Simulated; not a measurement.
Input:

Input:
```yaml
crystal:
  lattice:
    - [0.0, 2.2739359402, 2.2739359402]
    - [2.2739359402, 0.0, 2.2739359402]
    - [2.2739359402, 2.2739359402, 0.0]
  atoms:
    - { symbol: Hf, position: [0.0, 0.0, 0.0] }
    - { symbol: N, position: [0.5, 0.5, 0.5] }
kpoints:
  mp_grid: { grid: [15, 15, 15] }
  band_path:
    path:
      - [[0.0, 0.0, 0.0], [0.5, 0.0, 0.5], [0.625, 0.25, 0.625]]  # Γ-X-U
      - [[0.375, 0.375, 0.75], [0.0, 0.0, 0.0], [0.5, 0.5, 0.5], [0.5, 0.25, 0.75], [0.5, 0.0, 0.5]]  # K-Γ-L-W-X
    npoints: 18
basis: { xc_grid: 2 }
hamiltonian:
  xc: pbe
  pseudopotentials: { paw: { folder: ./paw }, kind: paw }
scf:
  n_extra_bands: 8
  convergence: { dr2_threshold: 0.0000000001 }
  occupations: { method: gaussian, width: 0.05 }
checkpoint: { write: metal.run }
output:
  forces: true
  stress: true
  eigenvalues: true
  cutoff_correction: 700 eV
  dos:
    e_range: [-15.0, 12.0]
    de: 0.05
    nscf_kmesh: { grid: [24, 24, 24] }
    projected: { site_lists: { cell: [Hf, N] } }
```

Output (shortened):

```
Pseudopotential: Hf, paw, valence charge 26
Pseudopotential: N, paw, valence charge 5
Functional definition: PBE
Crystal: 2 atoms, lattice volume = 23.516 Å³
Basis set: ecut = 420 eV, 459 PW (Γ), exchange–correlation on 48×48×48 points (8 copies of the dense FFT grid, shifted against one another)
Bands: 24, of which v1, the nominal top of the filled ones, is band 16 counted from 1 (15 counted from 0)
Symmetry: 48 space group operations
Space group: Fm-3m (ITA 225), of the structure as read, at distance tolerance 2.9e-5 Å
k-points: 120 of 3375
SCF iter   1: F=—  HF=-16109.575603 eV  |F-HF|=—  |Δ(HF+E_count)|=         —  Δρ=4.88e-2  dr2=3.69e-1  ethr=3.10e-3  ⟨swp⟩=5.7  Hψ=13244  notcnv=0  defer=12
preconditioner: auto → Kerker (q_TF=auto, 2.857 Å⁻¹)
SCF iter   2: F=—  HF=-16109.534603 eV  |F-HF|=—  |Δ(HF+E_count)|=   4.10e-2  Δρ=2.91e-2  dr2=9.07e-2  ethr=1.19e-3  ⟨swp⟩=2.1  Hψ=4472  notcnv=0  defer=241
SCF iter   3: F=—  HF=-16109.531162 eV  |F-HF|=—  |Δ(HF+E_count)|=   3.44e-3  Δρ=8.34e-3  dr2=1.22e-2  ethr=2.93e-4  ⟨swp⟩=2.0  Hψ=3283  notcnv=0  defer=326
SCF iter   4: F=—  HF=-16109.530363 eV  |F-HF|=—  |Δ(HF+E_count)|=   7.99e-4  Δρ=1.61e-3  dr2=3.40e-4  ethr=3.94e-5  ⟨swp⟩=1.7  Hψ=3175  notcnv=0  defer=326
SCF iter   5: F=—  HF=-16109.530628 eV  |F-HF|=—  |Δ(HF+E_count)|=   2.65e-4  Δρ=1.08e-3  dr2=1.74e-4  ethr=1.10e-6  ⟨swp⟩=2.7  Hψ=4747  notcnv=0  defer=326
SCF iter   6: F=—  HF=-16109.530416 eV  |F-HF|=—  |Δ(HF+E_count)|=   2.12e-4  Δρ=2.08e-4  dr2=6.56e-6  ethr=5.60e-7  ⟨swp⟩=2.8  Hψ=4621  notcnv=0  defer=326
SCF iter   7: F=—  HF=-16109.530417 eV  |F-HF|=—  |Δ(HF+E_count)|=   1.17e-6  Δρ=4.39e-5  dr2=3.65e-7  ethr=2.12e-8  ⟨swp⟩=2.5  Hψ=5075  notcnv=0  defer=326
SCF iter   8: F=—  HF=-16109.530420 eV  |F-HF|=—  |Δ(HF+E_count)|=   3.44e-6  Δρ=1.46e-5  dr2=4.34e-8  ethr=1.18e-9  ⟨swp⟩=2.5  Hψ=3935  notcnv=0  defer=326
SCF iter  11: F=-16109.530420 eV  HF=-16109.530420 eV  |F-HF|=5.46e-12  |Δ(HF+E_count)|=  1.22e-10  Δρ=1.21e-7  dr2=1.83e-12  ethr=1.00e-12  ⟨swp⟩=11.3  Hψ=16016  notcnv=0
SCF 1 converged in 11 iterations: F = -16109.530420 eV  dr2 = 1.83e-12
NSCF: frozen V_eff on 110 k-points
NSCF: frozen V_eff on 413 k-points
SCF converged after 11 iterations
Free energy (F): -16109.530420 eV
Harris-Foulkes:  -16109.530420 eV  (|F-HF|=5.46e-12)
Internal energy: -16109.529798 eV  (E = F + TS)
E sigma→0 (E₀):  -16109.530109 eV
Entropy (-TS):   -0.000622 eV (-0.311 meV/atom)
Estimated correction to a cutoff of 700 eV: -0.005056 eV
Fermi energy:    21.776638 eV
--- Per-component energies (eV) ---
  E_band       = 114.769963
  E_kinetic    = 537.903032
  E_local      = -6000.331919  (includes V_loc(G=0)·N_el)
  E_nonlocal   = 95.793024
  E_hartree    = 2947.061040
  E_xc         = -327.013500
  E_vxc        = -331.779515  (∫ρ·V_xc dr)
  E_paw        = -7826.270201  (= ΣΔE_a)
  E_vpaw       = -80.937587  (= ΣTr[D̂ρ^β])
  E_aug_tail   = 0.000942  (compensation charges beyond the density's cutoff)
  E_ewald      = -5536.672216
  E_smearing   = -0.000622  (= −TS)
  E_closure    = 0.000000  (closes the sum)
  Σ components = -16109.530420   (vs F -16109.530420, Δ=0.00e0)
  [band-id]    e_kinetic+e_local+e_nonlocal+2·e_hartree+e_vxc+e_vpaw+e_augmentation_tail = 114.770057   (vs E_band 114.769963, Δ=9.36e-5)
--- Forces (eV/Å), atoms counted from 1 ---
  atom   1  Hf     0.00000000     0.00000000     0.00000000
  atom   2  N      0.00000000     0.00000000     0.00000000
  max |Σ_I F_I| component: 0.0 eV/Å
--- Stress (GPa, compression-positive) ---
        0.002761       0.000000       0.000000
        0.000000       0.002761       0.000000
        0.000000       0.000000       0.002761
  P = ⅓ Tr σ = 0.0028 GPa (0.028 kbar)
--- Band table (eV; the first three rows and the last of 120) ---
  k-point 0: bands = ["-41.0829", "-9.4670", "-9.4670", "-9.4670", "4.3326", "8.9985", "8.9985", "8.9985", "9.0272", "9.1207", "9.1207", "9.1207", "18.8218", "18.8218", "18.8218", "21.3947", "21.3947", "21.3947", "23.3201", "23.6565", "23.6565", "31.2433", "45.8231", "45.8231"]
  k-point 1: bands = ["-41.0805", "-9.5092", "-9.4705", "-9.4705", "4.4289", "8.9996", "9.0020", "9.0020", "9.0293", "9.1177", "9.1177", "9.1208", "18.3620", "18.5563", "18.5563", "21.5221", "21.5459", "21.5459", "23.6552", "23.9936", "23.9936", "31.5747", "44.0997", "44.9601"]
  k-point 2: bands = ["-41.0737", "-9.6266", "-9.4805", "-9.4805", "4.7034", "9.0043", "9.0121", "9.0121", "9.0356", "9.1094", "9.1094", "9.1211", "17.3677", "17.9566", "17.9566", "21.7314", "21.9386", "21.9386", "24.4825", "24.8557", "24.8557", "32.4918", "41.7797", "43.2209"]
  k-point 119: bands = ["-41.0094", "-10.0039", "-9.9757", "-9.7722", "5.9570", "9.0440", "9.0566", "9.0581", "9.0766", "9.0789", "9.0997", "9.1411", "15.5898", "16.2601", "16.3507", "22.4937", "23.2513", "27.0528", "27.1217", "27.8020", "31.8476", "33.6700", …
```

Cost: very roughly 16 core-seconds on shared cores.

Symmetry was held in the PBE relaxation. No spin polarisation was allowed. With an odd number of electrons in the cell and no spin polarisation, the count alone makes it a metal. Spin–orbit coupling is left out wherever it is not named.

Potentials: the earlier of the program's two PAW sets.

The program is a plane-wave DFT code.
